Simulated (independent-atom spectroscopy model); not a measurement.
Calculated with the Sherman equation for a thick sample under monochromatic light: primary fluorescence only, ideal detector. Only a fixed set of main lines is modelled (Kα, Kβ; from Sc Lℓ, Lη, Lα, Lβ1-4,6,15, Lγ1-3; from Gd Mα and Mβ, which are rough), and Siegbahn partners within 80 eV are merged at their weighted mean. Lines under 1 keV or 0.3 % are left out. Conditions: 40 keV photons, incidence 45°, take-off 45° from the surface.

Question: Every element of the compound shows at least one peak. Which elements are present, and in what ratio?

```
energy (keV)  relative intensity
       4.089                14.1
       4.460                 2.3
       5.895               100.0
       6.490                17.2
```

Answer: ScMn₂. Assignments: 4.089 Sc Kα1,2, 4.460 Sc Kβ1,3, 5.895 Mn Kα1,2, 6.490 Mn Kβ1,3. In a thick sample the intensity ratios also depend on absorption in the matrix, so the composition follows only by matching a full calculation.
